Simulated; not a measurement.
Os (hcp (Mg type), P6_3/mmc) at seven volumes, the unnamed program at the r²SCAN level (PAW), shape and atoms relaxed at each. One row is withheld.

```tsv
V (Å³/atom)	P (GPa)
12.760	50.37
13.181	30.64
13.602	14.01
14.022	0.00
14.443	?
14.864	-21.68
15.284	-29.97
```

Q: Fit the shown pressures and predict the withheld one.

A: Third-order Birch–Murnaghan: P = (3/2)B₀(x^(7/2) − x^(5/2))[1 + (3/4)(B′ − 4)(x − 1)] with x = (V₀/V)^(2/3). Least squares on the six rows gives V₀ = 14.023 Å³/atom, B₀ = 426.8 GPa, B′ = 4.73. At V = 14.443, x = 0.9805 and P = -11.75 GPa. The run itself gave -11.79 GPa.

Symmetry was held in the r²SCAN relaxation. The run is not spin-polarised. Scalar-relativistic: spin–orbit coupling is off unless named, which matters more the heavier the elements.

Potentials: the earlier of the program's two PAW sets. The files were generated under PBE; for other functionals the program regenerates the frozen cores, and for LDA and PBEsol the local potential too.
